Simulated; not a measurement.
## Collinear states of Y$_{2}$Co$_{3}$Si

All numbers below come from DFT r2SCAN, scalar-relativistic, plane waves, PAW.

```xyz
6
Lattice="2.6282 1.5174 3.8556 -2.6282 1.5174 3.8556 0.0000 -3.0348 3.8556" Properties=species:S:1:pos:R:3 pbc="T T T"
Y     0.0000    0.0000    7.2498
Y     0.0000    0.0000    4.3170
Co   -1.3141    0.7587    1.9278
Co    1.3141    0.7587    1.9278
Co    0.0000   -1.5174    1.9278
Si    0.0000    0.0000    0.0000
```

The plane-wave cutoff is 500 eV. The Γ-centred k-mesh is 12×12×12. The occupation rule is Gaussian smearing, 0.1 eV and the list of starting moments (μB, in atom order) is 0 0 4.5 4.5 4.5 0. The check for lower electronic states after the SCF is off.

All runs keep this geometry, which isn't relaxed for the lowest state (largest force there 0.328 eV/Å, pressure 1.7 GPa) and needn't be a stable compound; relaxing each order can shift differences of a few meV. r2SCAN tends to overstate moments in metals, so a weak moment here may be absent in the real material. Site moments are spin moments in atom-centred spheres that scale with the neighbour distance. The states are those that the runs reached from these starts; a lower one can exist. No antiferromagnetic start is among these.

Problem. Starts tried: no spin; large parallel starting moments. Which state comes out lowest, and what are the moments?

Solution. The lowest state is ferromagnetic, reached from the start “large parallel starting moments”, with site moments (μB) Y -0.15 (×2), Co +1.18 (×3).

```tsv
start	ends	energy above lowest (meV/atom)	site moments (μB)	gap on mesh (eV)	P (GPa)
no spin	non-magnetic	30.6	none over 0.05	metal	-3.0
large parallel starting moments	ferromagnetic	0.00	Y -0.15 (×2), Co +1.18 (×3)	metal	1.7
```

Cost: 2 runs of about 14 core-minutes in all, on Arm Neoverse V1 (shared hosts).